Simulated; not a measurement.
Relaxed candidate structures of Al2Au:

A. P6/mmm (No. 191), hP3; a = b = 4.732 Å, c = 2.785 Å, α = β = 90.00°, γ = 120.00°; Al 2d (0.333, 0.667, 0.500); Au 1a (0.000, 0.000, 0.000)

B. R3m, hexagonal axes (No. 160), hR6; a = 4.308 Å, b = 4.308 Å, c = 21.302 Å, α = 90.00°, β = 90.00°, γ = 120.00°; Al 3a (0.000, 0.000, 0.376); Al 3a (0.000, 0.000, 0.872); Al 3a (0.000, 0.000, 0.125); Au 3a (0.000, 0.000, 0.632); Al 3a (0.000, 0.000, 0.998); Au 3a (0.000, 0.000, 0.496)

C. P6₃mc (No. 186), hP6; a = 4.2423 Å, b = 4.2423 Å, c = 7.2424 Å, α = 90.00°, β = 90.00°, γ = 120.00°; Al 2b (0.333, 0.667, 0.474); Al 2a (0.000, 0.000, 0.227); Au 2b (0.333, 0.667, 0.114)

D. Fm-3m (No. 225), cF12, AFLOW prototype AB2_cF12_225_a_c (C1, as in CaF2); a = b = c = 6.0598 Å, α = β = γ = 90.00°; Al 8c (0.250, 0.250, 0.250); Au 4a (0.000, 0.000, 0.000)

E. Fd-3m, origin choice 1 (No. 227), cF24, AFLOW prototype A2B_cF24_227_c_a (C9, as in SiO2); a = b = c = 11.104 Å, α = β = γ = 90.00°; Al 16d (0.625, 0.625, 0.625); Au 8b (0.500, 0.500, 0.500)

F. I4₁/amd, origin choice 1 (No. 141), tI12; a = b = 5.2389 Å, c = 8.1790 Å, α = β = γ = 90.00°; Al 8e (0.000, 0.000, 0.325); Au 4a (0.000, 0.000, 0.000)

### Question
Put the candidates in order of energy per atom, lowest first, for PBE (plane waves to 420 eV, PAW, scalar-relativistic).

### Answer
D (reference, the lowest among the structures calculated here), C (+0.19 eV/atom), B (+0.21 eV/atom), F (+0.35 eV/atom), A (+0.55 eV/atom), E (+0.98 eV/atom)

Each run could gain symmetry but not lose that of its start, so entries can be saddle points. From databases, or of a type measured for this composition: Fm-3m, cF12, AFLOW prototype AB2_cF12_225_a_c (C1, as in CaF2); the others are generated cells (placed on structure types, drawn at random, substituted or restacked) that were not matched to a known phase here. Energies are at zero temperature and pressure, without zero-point motion. Each cell has its own k-point mesh; energy differences are given only to the digits this allows. No spin polarisation in the result.
